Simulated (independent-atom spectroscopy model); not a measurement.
NdCu₉Sn₄: ion backscattering

Material: NdCu₉Sn₄, density 8.529 g/cm³ (from a DFT-relaxed cell). Simulated ion backscattering from a thin film (Rutherford cross sections with L'Ecuyer screening, mean atomic weights, no energy loss or resonances); ideal resolution, and atoms about as light as the ion give no peak.

Conditions: 2 MeV ⁴He ions, scattering angle 165°.

| energy (keV) | assignment | relative intensity | kinematic factor | cross section (b/sr) |
| --- | --- | --- | --- | --- |
| 1561 | Cu | 75.6 | 0.7804 | 1.11 |
| 1752 | Sn | 100.0 | 0.8758 | 3.31 |
| 1793 | Nd | 35.9 | 0.8966 | 4.76 |
